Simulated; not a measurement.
The relaxed structure here is a generated cell of WSe2: the first start was made by a random draw of sites in a space group, and the end was not matched to a known phase here, so it may be hypothetical. Known forms of WSe2 include space group No. 194.

The end point of a relaxation of WSe₂. Space group P4/mmm (No. 123). These are PBE (plane waves to 420 eV, PAW, scalar-relativistic) values and carry that method's errors.

```cif
data_Se2W
_chemical_formula_sum 'Se2 W1'
_space_group_name_H-M_alt 'P 1'
_space_group_IT_number 1
_cell_length_a 4.42341
_cell_length_b 4.42341
_cell_length_c 3.09391
_cell_angle_alpha 90.000
_cell_angle_beta 90.000
_cell_angle_gamma 90.017
loop_
_space_group_symop_operation_xyz
  'x, y, z'
loop_
_atom_site_label
_atom_site_type_symbol
_atom_site_fract_x
_atom_site_fract_y
_atom_site_fract_z
_atom_site_occupancy
Se1 Se 0.50000 0.00000 0.00000 1
Se2 Se 0.00000 0.50000 0.00000 1
W1 W 0.00000 0.00000 0.50000 1
```

- Volume per atom: 20.18 Å³
- Density: 9.37 g/cm³
- Band gap: zero (metallic)
- Density of states at the Fermi level: about 0.70 states/eV/atom (0.05 eV Fermi–Dirac broadening, 11×11×15 k-mesh)
- Shortest distances: Se–W 2.70 Å; W–W 3.09 Å; Se–Se 3.09 Å
- k-mesh: 11×11×15

No spin polarisation in the result.

The run could not lower the symmetry of its start; a shaken copy of this end point relaxes with PBE to Cmc2₁ (No. 36), 0.53 eV/atom lower.
